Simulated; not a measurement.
A starting guess for Bi:

```
CELL_PARAMETERS angstrom
      2.27160     1.31151     3.96008
     -2.27160     1.31151     3.96008
      0.00000    -2.62302     3.96008
ATOMIC_POSITIONS crystal
  Bi 0.23700 0.23700 0.23700
  Bi 0.76300 0.76300 0.76300
```

Task: What pressure and largest force component does plane-wave PAW LDA find here?

Result: -2.5 GPa and 0.24 eV/Å.

Task: Cell and atoms are relaxed under the start's symmetry. What changes?

Result: The volume shrinks by 5.3 % and the energy changes by -16 meV/atom; space group R-3m. Structure at the end of this first relaxation, on a coarse k-mesh:
```
CELL_PARAMETERS angstrom
      2.24531     1.29633     3.83777
     -2.24531     1.29633     3.83777
      0.00000    -2.59266     3.83777
ATOMIC_POSITIONS crystal
  Bi 0.23704 0.23704 0.23704
  Bi 0.76296 0.76296 0.76296
```

The LDA relaxation kept the symmetry of its start. Scalar-relativistic: spin–orbit coupling is off unless named, which matters more the heavier the elements.

Potentials: the later of the program's two PAW sets.
